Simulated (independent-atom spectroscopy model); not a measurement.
X-ray reflectivity of BaTiO₃ / MgF₂ / TiO₂ / InP

Model calculation of the specular X-ray reflectivity by Parratt recursion with Névot-Croce roughness and Henke factors; no beam divergence or background; θ is the grazing angle of incidence, not 2θ. Photon energy 8047.8 eV; layers from the top.

```
 layer  density (g/cm³)  thickness (nm)  roughness of its top (nm)
BaTiO₃             5.44            3.25                       0.16
  MgF₂              2.9            3.01                       0.93
  TiO₂             3.68            55.3                       0.43
   InP             4.81       substrate                       0.81
```

| θ (°) | log₁₀ R |
| --- | --- |
| 0.07 | -0.02 |
| 0.09 | -0.03 |
| 0.11 | -0.03 |
| 0.13 | -0.04 |
| 0.15 | -0.05 |
| 0.17 | -0.06 |
| 0.19 | -0.07 |
| 0.21 | -0.08 |
| 0.23 | -0.10 |
| 0.25 | -0.14 |
| 0.27 | -0.27 |
| 0.29 | -0.66 |
| 0.31 | -0.81 |
| 0.33 | -1.33 |
| 0.35 | -1.18 |
| 0.37 | -1.58 |
| 0.39 | -1.39 |
| 0.41 | -1.62 |
| 0.43 | -1.68 |
| 0.45 | -1.59 |
| 0.47 | -1.81 |
| 0.49 | -1.78 |
| 0.51 | -1.73 |
| 0.53 | -1.91 |
| 0.55 | -1.91 |
| 0.57 | -1.85 |
| 0.59 | -2.00 |
| 0.61 | -2.05 |
| 0.63 | -1.99 |
| 0.65 | -2.08 |
| 0.67 | -2.20 |
| 0.69 | -2.15 |
| 0.71 | -2.19 |
| 0.73 | -2.33 |
| 0.75 | -2.34 |
| 0.77 | -2.33 |
| 0.79 | -2.46 |
| 0.81 | -2.54 |
| 0.83 | -2.51 |
| 0.85 | -2.60 |

The reflectivity stays below one half from 0.29° on. Away from its ends the grid shows 8 minima deeper than 0.02 in log₁₀ R, and log₁₀ R is -2.6 at 0.85°. Above the critical angle this step would barely resolve the fastest fringes.
